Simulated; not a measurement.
K3BrO (anti-perovskite, space group No. 221) at seven volumes, r²SCAN in a plane-wave PAW code, scaled uniformly. One row is withheld.

```json
[
 {"V (Å³/atom)": "25.458", "P (GPa)": "2.65", "gap on the k-mesh (eV)": "1.51"},
 {"V (Å³/atom)": "26.298", "P (GPa)": "?", "gap on the k-mesh (eV)": "?"},
 {"V (Å³/atom)": "27.137", "P (GPa)": "0.74", "gap on the k-mesh (eV)": "1.41"},
 {"V (Å³/atom)": "27.976", "P (GPa)": "0.00", "gap on the k-mesh (eV)": "1.36"},
 {"V (Å³/atom)": "28.815", "P (GPa)": "-0.62", "gap on the k-mesh (eV)": "1.32"},
 {"V (Å³/atom)": "29.655", "P (GPa)": "-1.15", "gap on the k-mesh (eV)": "1.28"},
 {"V (Å³/atom)": "30.494", "P (GPa)": "-1.60", "gap on the k-mesh (eV)": "1.25"}
]
```

### Question
Fit the shown pressures and predict the withheld one.

### Answer
P = (3/2)B₀(x^(7/2) − x^(5/2))[1 + (3/4)(B′ − 4)(x − 1)] with x = (V₀/V)^(2/3). Least squares on the six rows gives V₀ = 27.979 Å³/atom, B₀ = 22.6 GPa, B′ = 4.58. At V = 26.298, x = 1.0422 and P = 1.61 GPa. The run itself gave 1.62 GPa.

### Question
Do the same for the gap.

### Answer
A parabola in y = ln(V/V₀) gives E_g = 1.36 + (-1.4)y + (1)y² eV; at y = -0.0620 the fit, with its coefficients unrounded, gives 1.46 eV. The run gave 1.46 eV.

Space group Pm-3m (anti-perovskite). The workflow started from a Materials Project entry (that database holds measured and hypothetical structures alike); the Crystallography Open Database copy checked does not list it. Its standing as an ambient phase is unchecked. Symmetry was held in the r²SCAN relaxation; its stability against distortions is not shown here. Spin–orbit coupling is left out wherever it is not named.

Potentials: the later of the program's two PAW sets.
